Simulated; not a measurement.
ZrSiO4 (zircon type, space group I4_1/amd)

```
ZrSiO4
1.0
   -3.33879     3.33879     3.01197
    3.33879    -3.33879     3.01197
    3.33879     3.33879    -3.01197
O Si Zr
8 2 2
Direct
  0.13587   0.31965   0.81621
  0.61413   0.93035   0.68379
  0.24656   0.93035   0.31621
  0.50344   0.31965   0.18379
  0.68035   0.86413   0.18379
  0.06965   0.75344   0.68379
  0.06965   0.38587   0.31621
  0.68035   0.49656   0.81621
  0.50000   0.50000   0.00000
  0.25000   0.75000   0.50000
  0.75000   0.25000   0.50000
  0.00000   0.00000   0.00000
```

A phonon eigenvector at Γ is frozen into this cell: atom i moves by Q times the vector below, so Q is the largest atomic displacement, in Å. The cell is held.

| atom | x | y | z |
|---|---|---|---|
| O1 | 1.000 | 0.000 | 0.000 |
| O2 | -1.000 | 0.000 | 0.000 |
| O3 | 1.000 | 0.000 | 0.000 |
| O4 | -1.000 | 0.000 | 0.000 |
| O5 | 0.000 | -1.000 | 0.000 |
| O6 | 0.000 | -1.000 | 0.000 |
| O7 | 0.000 | 1.000 | 0.000 |
| O8 | 0.000 | 1.000 | 0.000 |

Atoms not listed stay in place.

These are PBE (plane waves to 420 eV, PAW, scalar-relativistic) values and carry that method's errors. k mesh 6×6×6 (Γ-centred), Fermi-Dirac smearing 0.05 eV. Energies are smeared free energies. Compression counts positive. The PAW data are the program's earlier set. ZrSiO4 is run without spin polarisation. ZrSiO4 was relaxed with its symmetry unable to fall. ΔE is measured from the undisplaced structure.

**Question.** Estimate the ΔE (meV/cell) and P (GPa) for Q (Å) = -0.100, -0.083, -0.050, -0.033, -0.017, 0.033, 0.083, 0.100.

**Answer.** 
```tsv
Q (Å)	ΔE (meV/cell)	P (GPa)
-0.100	153.0	-0.58
-0.083	106.0	-0.40
-0.050	38.0	-0.15
-0.033	16.9	-0.06
-0.017	4.2	-0.02
0.033	16.9	-0.06
0.083	106.0	-0.40
0.100	153.0	-0.58
```

(For displaced atoms, the force is minus the slope of the energy, and its curvature is a force constant, which sets phonon frequencies.)
